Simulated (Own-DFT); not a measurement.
# A change of arrangement and its cost: As24Ga24, 48 atoms

All numbers below are calculated, not measured. They come from Own-DFT, an in-house plane-wave density functional program, since retired, whose code no person has reviewed. Each row is one single-point run on a periodic cell that was not relaxed, without spin or spin-orbit coupling.

Settings of every run: PBE; PseudoDojo norm-conserving scalar-relativistic files; cutoff 42 hartree; 4 x 4 x 2 k mesh centred on Gamma; Fermi-Dirac smearing of 0.1 eV.

Known limits, some of them of some rows only: forces on such cells moved up to 12 meV/angstrom on a denser k mesh; forces on such cells passed a denser k mesh, each cell not checked; stress not checked against mesh or cutoff.

All cells hold the same atoms in the same cell, with vectors in Å (5.653, -5.653, 0.000); (0.000, 5.653, -5.653); (11.307, 11.307, 11.307); where a plane is slipped, the third vector is tilted by the slip. Every atom was moved at random from its ideal site; u is the rms move along one axis. E is the free energy of the cell above the lowest run. The arrangements:

- A: twinned zincblende GaAs
- B: zincblende GaAs, one glide plane slipped by 0.50 of a partial step (1.15 Å)
- C: zincblende GaAs, one glide plane slipped by 0.90 of a partial step (2.08 Å)
- D: zincblende GaAs, one glide plane slipped by 1.00 of a partial step (2.31 Å)

| arrangement | u (Å) | E (eV) |
|---|---|---|
| A | 0.0265 | 0.000 |
| A | 0.0289 | 0.123 |
| A | 0.0311 | 0.273 |
| A | 0.0569 | 2.203 |
| A | 0.0607 | 2.579 |
| A | 0.0611 | 2.670 |
| B | 0.0282 | 6.422 |
| B | 0.0292 | 6.678 |
| B | 0.0295 | 6.621 |
| B | 0.0598 | 8.032 |
| B | 0.0623 | 8.820 |
| B | 0.0655 | 9.443 |
| C | 0.0296 | 0.810 |
| C | 0.0296 | 0.856 |
| C | 0.0305 | 1.229 |
| C | 0.0578 | 2.793 |
| C | 0.0619 | 2.660 |
| C | 0.0622 | 4.230 |
| D | 0.0297 | 0.220 |
| D | 0.0312 | 0.173 |
| D | 0.0318 | 0.228 |
| D | 0.0541 | 1.664 |
| D | 0.0584 | 2.105 |
| D | 0.0633 | 2.441 |

Question: once the cost of the random moves is taken out, how do the arrangements rank?

## Worked answer

Fit E = a + b u², with one b for all and one a for each arrangement, and with residuals divided by u², since the noise grows with the moves. Then b = 789 eV/Å², the scatter at u = 0.04 Å is 0.20 eV, and against A:

- B: 6.41 ± 0.08 eV (higher)
- C: 0.77 ± 0.08 eV (higher)
- D: -0.03 ± 0.09 eV (not told apart from A)

These are energies of unrelaxed cells. Relaxing the atoms lowers the strained arrangements most, so the gaps would shrink and small ones could change sign.
